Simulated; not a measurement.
NaTl: stiffness from a series of strains

```yaml
crystal:
  lattice:
    - [0.00000, 3.73530, 3.73530]
    - [3.73530, 0.00000, 3.73530]
    - [3.73530, 3.73530, 0.00000]
  atoms:
    - { symbol: Na, position: [0.50000, 0.50000, 0.50000] }
    - { symbol: Na, position: [0.75000, 0.75000, 0.75000] }
    - { symbol: Tl, position: [0.00000, 0.00000, 0.00000] }
    - { symbol: Tl, position: [0.25000, 0.25000, 0.25000] }
```

Atoms are numbered in the order listed.

The structure is an experimental refinement, used without relaxation.

No spin–orbit coupling, which matters for the heavy atoms here.

All numbers below come from an electronic-structure code, DFT, PBEsol, all-electron LAPW, scalar-relativistic.

The runs use a Γ-centred 10×10×10 k mesh, Fermi–Dirac smearing of 0.05 eV, basis error target 1 meV/atom, no spin polarisation.

The strain is applied along the Cartesian axes of the cell as listed (the other components stay zero). Fractional coordinates are held (clamped ions).

σ is the change of stress from the unstrained cell, whose pressure is 0.10 GPa (positive in compression); in σ tension is positive, so slopes are stress–strain coefficients at that pressure. In a metal the k mesh adds noise.

Only quantities that a quadratic follows smoothly over the whole series are listed; rougher ones are left out.

```tsv
εxx = εyy	σzz (GPa)	σxx (GPa)
-0.0200	-0.94	-1.09
-0.0100	-0.45	-0.51
0.0000	0.00	0.00
0.0200	0.76	0.85
```

(1) Fit the series and read off the stiffness at zero strain.

(2) One run, at εxx = εyy = 0.0100, is withheld. Predict its row.

Answers

(1) Least-squares fits y = p0 + p1 x + p2 x² to the rows give σzz (GPa): p1 = 42.5, p2 = -220; σxx (GPa): p1 = 48.5, p2 = -300. So 2 C12 = 43 GPa and C11 + C12 = 48 GPa.

(2) The fits give 0.40, 0.46; the run gave 0.40, 0.45.

Cost: 5 timed runs behind this (inputs of 4 atoms) needed 50 to 91 s of wall time each (median 58 s), on one thread of Arm Neoverse V1 or Intel Xeon 6975P-C (Granite Rapids). Launch command: `dft run input.yaml --threads 1 --pin off --max-ram 4096MiB --backend cpu --events-out ev --progress --plain --runs-dir out`. The hosts were shared, and the program was a development build.
